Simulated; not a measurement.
Crystals of one structure type (anti-fluorite) and one family of elements, relaxed and computed with HSE06 in a plane-wave PAW code.

```json
[
 {"crystal": "Li2O", "V (Å³/atom)": "7.94", "gap (eV)": "6.66"},
 {"crystal": "Li2S", "V (Å³/atom)": "15.21", "gap (eV)": "4.33"},
 {"crystal": "Li2Se", "V (Å³/atom)": "17.72", "gap (eV)": "3.81"},
 {"crystal": "K2O", "V (Å³/atom)": "21.80", "gap (eV)": "3.09"},
 {"crystal": "Na2S", "V (Å³/atom)": "23.13", "gap (eV)": "?"}
]
```

Question: Fit a straight line to E_g against V and predict the withheld value.

Answer: Least squares on the 4 shown rows: E_g = -0.262 × V + (8.577), with a scatter of 0.20. For Na2S this gives 2.52. The run itself gave 3.51, outside the scatter: the line misses something about this case.

All cells were relaxed under the symmetry of their starts (and spin orders); stability against distortions was not tested throughout. Spin–orbit coupling is left out wherever it is not named.

Potentials: the later of the program's two PAW sets.
